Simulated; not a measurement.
Barrier materials for tunnel junctions

A short materials screen. For a tunnel junction or a leaky gate film, the slowest evanescent state at the electrodes' Fermi level sets the resistance.

The yardstick is monoclinic HfO2. The Fermi level is put at mid-gap. Of the planes computed for each crystal, the one with the slowest decay is listed. Wanted: the thickness for 8 decades of attenuation, and how many decades a 1.5 nm film gains over the reference.

Where the numbers come from: plane, in the cell as filed, gap, decay constant k, slowest state: r²SCAN, complex band structure, on cells taken as filed or relaxed beforehand.

Model: decades per nm = 2k × 10 Å/ln 10 = 8.686 k; thickness = 8/(decades per nm); extra decades of a 1.5 nm film = 1.5 × (row − reference).

| crystal | plane, in the cell as filed | gap on the mesh (eV) | k at mid-gap (1/Å) | planes computed | slowest state | decades per nm | thickness (nm) | decades beyond the reference |
|---|---|---|---|---|---|---|---|---|
| Sr3Ti2O7 (I4/mmm, tI24) | (110) | 2.33 | 0.266 | 1 | off Γ | 2.310 | 3.46 | −1.3 |
| NaVO2F2 (P2₁, mP12) | (010) | 2.31 | 0.320 | 3 | at Γ | 2.780 | 2.88 | −0.6 |
| monoclinic HfO2, reference | (100) | 4.64 | 0.364 | 3 | at Γ | 3.162 | 2.53 | 0.0 |
| KPH2SO3 (Cm, mS16) | (110) | 5.09 | 0.413 | 2 | at Γ | 3.587 | 2.23 | 0.6 |
| Sc2Si2O7 (C2/m, mS22) | (110) | 4.91 | 0.513 | 1 | at Γ | 4.456 | 1.80 | 1.9 |

Not checked to be the ambient phase: Sr3Ti2O7 (I4/mmm, tI24); NaVO2F2 (P2₁, mP12); KPH2SO3 (Cm, mS16); Sc2Si2O7 (C2/m, mS22). Run without spin polarisation: NaVO2F2 (P2₁, mP12). Cells under pressure at the level used (negative: too large): NaVO2F2 (P2₁, mP12) −7 GPa, monoclinic HfO2 4 GPa, KPH2SO3 (Cm, mS16) −3 GPa. Spin–orbit coupling is left out unless named; it moves the gap of monoclinic HfO2 by under 0.05 eV; no shift is given for Sr3Ti2O7 (I4/mmm, tI24).

Arithmetic for KPH2SO3 (Cm, mS16):

- decades per nm: 8.686 × 0.413 = 3.587
- thickness: 8/3.587 = 2.23 nm
- decades beyond the reference: 1.5 × (3.587 − 3.162) = 0.6

In order of decades per nm, highest first: Sc2Si2O7 (C2/m, mS22) (4.456 ± 0.27), KPH2SO3 (Cm, mS16) (3.587 ± 0.22), monoclinic HfO2 (3.162 ± 0.19), NaVO2F2 (P2₁, mP12) (2.780 ± 0.17), Sr3Ti2O7 (I4/mmm, tI24) (2.310 ± 0.14). The ± follows from allowances picked for this note (decay constant k 6 %), carried to first order and added in quadrature; ≈ joins neighbours closer than their two ± added in quadrature. 2 of the 4 others clearly beat the reference on this figure.

The gaps are the functional's own, as a rule smaller than measured ones, and k shrinks with them; planes not computed could decay more slowly; interface matching and symmetry filtering by the electrodes are not included. Where several phases of a formula are at hand, those over 0.1 eV/atom above the lowest were not drawn (by r²SCAN where it compared them, else by the largest value; a layered or molecular lowest phase counts only with a dispersion term); other phases could lie lower still. Crystals of Pb, Bi, Tl or Hg, those whose gap spin–orbit coupling moves by over 0.3 eV, and those of Te, I or Sb with no such test at hand were not drawn. The rows are a sample and no shortlist: familiar crystals first, some related and some not, whatever their agreement with measurement; tables with many equal figures were not kept. Limits of the draw: gap over 1 eV, no layered crystals, primitive or conventional cells alone; no unfamiliar magnets, and cubic perovskites only if shown or known to be stable. As a rule kept out of such tables: 4f compounds, open-shell compounds run without a Hubbard term, cells found unstable in the tests at hand, cells close to a higher symmetry, and runs set to a pressure or over 12 % in volume from the crystal's fullest run.
